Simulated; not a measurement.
Starting cell, VN (rock salt):

```
VN
1.0
    0.00000     2.05846     2.05846
    2.05846     0.00000     2.05846
    2.05846     2.05846     0.00000
N V
1 1
Cartesian
  0.00000   0.00000   0.00000
  2.05846   2.05846   2.05846
```

In this cell atom 1 (N, nearest neighbour V at 2.058 Å; its periodic images, 2.9 Å or more away, move with it) is moved by s towards the nearest neighbour, unit vector (-1.000, 0.000, 0.000); all other atoms and the cell stay fixed.

Method: PBE (plane waves to 420 eV, PAW, scalar-relativistic). k mesh 16×16×16 (Γ-centred), Fermi-Dirac smearing 0.05 eV. Left out: 2 of 11 points, with atoms too close for the PAW data. With partly filled bands, energies and forces of such displacements shift with the k mesh and the smearing. F∥ is the force on the atom along that direction. The PAW data are the program's earlier set. VN is run without spin polarisation. VN was relaxed with its symmetry unable to fall.

```csv
s (Å),F∥ (eV/Å)
-0.328,3.688
-0.246,2.099
-0.164,1.144
-0.082,0.465
0.000,0.000
0.082,-0.465
0.164,-1.144
0.246,-2.099
0.328,-3.688
```

Task: What is the force constant k = d²E/ds² of this move at s = 0?

Result: 5.23 eV/Å². The forces along the line at the two nearest points give (0.465 − (-0.465)) / (2·0.082) = 5.67 eV/Å²; the next pair corrects for the finite step.

Task: With two atoms in the cell this is the zone-centre optical mode. What wavenumber follows?

Result: 360 cm⁻¹. Reduced mass μ = 10.99 u; ν̃ = 521.5·√(k/μ) with k = 5.23 eV/Å².

(For displaced atoms, the force is minus the slope of the energy, and its curvature is a force constant, which sets phonon frequencies.)
